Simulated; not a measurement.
Map of one atom of the cell for Cu3N (ReO3 type, space group Pm-3m)

Cu3N (ReO3 type, space group Pm-3m)

```yaml
crystal:
  lattice:
    - [3.78721, 0.00000, 0.00000]
    - [0.00000, 3.78721, 0.00000]
    - [0.00000, 0.00000, 3.78721]
  atoms:
    - { symbol: N, position: [0.00000, 0.00000, 0.00000] }
    - { symbol: Cu, position: [0.50000, 0.00000, 0.00000] }
    - { symbol: Cu, position: [0.00000, 0.00000, 0.50000] }
    - { symbol: Cu, position: [0.00000, 0.50000, 0.00000] }
```

Two-dimensional scan of atom 2 (Cu, nearest neighbour N at 1.894 Å; its periodic images, 3.8 Å or more away, move with it): u runs along (1.000, 0.000, 0.000), v along (0.000, 0.000, 1.000) (Cartesian). Cell and other atoms are fixed.

Method: r2SCAN (plane waves to 500 eV, PAW, scalar-relativistic). k mesh 7×7×7 (Γ-centred), Fermi-Dirac smearing 0.05 eV. The energy includes the smearing's −TS. Fu and Fv are the components of the force on the atom. Cu3N is run without spin polarisation. Cu3N was relaxed with its symmetry unable to fall. The zero of ΔE is the undisplaced structure. Axes are in Å.

ΔE (meV/cell), with u across and v down:

| v \ u | -0.280 | -0.140 | 0.000 | 0.140 | 0.280 |
|---|---|---|---|---|---|
| -0.280 | 1018 | 300 | 94 | 300 | 1018 |
| -0.140 | 994 | 237 | 22 | 237 | 994 |
| 0.000 | 992 | 219 | 0 | 219 | 992 |
| 0.140 | 994 | 237 | 22 | 237 | 994 |
| 0.280 | 1018 | 300 | 94 | 300 | 1018 |

Fv (eV/Å), with u across and v down:

```
v \ u   -0.280  -0.140  0.000  0.140  0.280
------  ------  ------  -----  -----  -----
-0.280    0.33    0.66   0.74   0.66   0.33
-0.140    0.06    0.27   0.32   0.27   0.06
0.000     0.00    0.00   0.00   0.00   0.00
0.140    -0.06   -0.27  -0.32  -0.27  -0.06
0.280    -0.33   -0.66  -0.74  -0.66  -0.33
```

Key numbers:

```
Quantity                                                                                                                                                                                           Result
-----------------------------------------------------------------------------  --------------------------------------------------------------------------------------------------------------------------
Principal force constants in the plane (five-point differences of the forces)                                                                                                          2.2 and 21.3 eV/Å²
Softest direction at the centre                                                                                                                                                                   along v
Centre of the map                                                                                                                                                                               a minimum
Lowest place on the grid                                                                                                                                            u = 0.000 Å, v = 0.000 Å (0 meV/cell)
Highest place on the grid, met at several equal points                         u = -0.280 Å, v = -0.280 Å; u = 0.280 Å, v = -0.280 Å; u = -0.280 Å, v = 0.280 Å; u = 0.280 Å, v = 0.280 Å (1018 meV/cell)
```

(A displaced cell: forces are minus the slopes of the energy, force constants its curvatures, and phonons follow from these.)
